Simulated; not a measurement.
This cell of TaAgO3 is off equilibrium: its atoms are displaced from the relaxed R-3c structure along a polar zone-centre phonon, which lowers the space group to R3c.

```yaml
crystal:
  lattice:
    - [2.70645, 1.56257, 4.57259]
    - [-2.70645, 1.56257, 4.57259]
    - [0.00000, -3.12514, 4.57259]
  atoms:
    - { symbol: Ta, position: [0.50539, 0.50539, 0.50539] }
    - { symbol: Ta, position: [0.00539, 0.00539, 0.00539] }
    - { symbol: O, position: [0.32203, 0.17289, 0.74005] }
    - { symbol: O, position: [0.74005, 0.32203, 0.17289] }
    - { symbol: O, position: [0.17289, 0.74005, 0.32203] }
    - { symbol: O, position: [0.24005, 0.67289, 0.82203] }
    - { symbol: O, position: [0.67289, 0.82203, 0.24005] }
    - { symbol: O, position: [0.82203, 0.24005, 0.67289] }
    - { symbol: Ag, position: [0.74320, 0.74320, 0.74320] }
    - { symbol: Ag, position: [0.24320, 0.24320, 0.24320] }
```

Level of theory: LDA (plane waves to 420 eV, PAW, scalar-relativistic). k mesh 8×8×8 (Γ-centred), Fermi-Dirac smearing 0.05 eV. Compression counts positive. Spin-orbit coupling is left out, though Ta is heavy. TaAgO3 is run without spin polarisation. TaAgO3 was relaxed with its symmetry unable to fall. The relaxation of TaAgO3 began in R3c and ended in R-3c, before the atoms were displaced.

What forces act on the atoms (eV/Å, Cartesian)?


```csv
atom,Fx,Fy,Fz
Ta1,0.000,0.000,-0.362
Ta2,0.000,0.000,-0.362
O3,0.024,0.054,0.086
O4,-0.059,-0.006,0.086
O5,0.035,-0.048,0.086
O6,-0.035,-0.048,0.086
O7,-0.024,0.054,0.086
O8,0.059,-0.006,0.086
Ag9,0.000,0.000,0.104
Ag10,0.000,0.000,0.104
```

What is the stress tensor (GPa)?


```
   0.60     0.00     0.00
   0.00     0.60     0.00
   0.00     0.00     0.19
```
The pressure, a third of the trace, is 0.46 GPa.

(For displaced atoms, the force is minus the slope of the energy, and its curvature is a force constant, which sets phonon frequencies.)
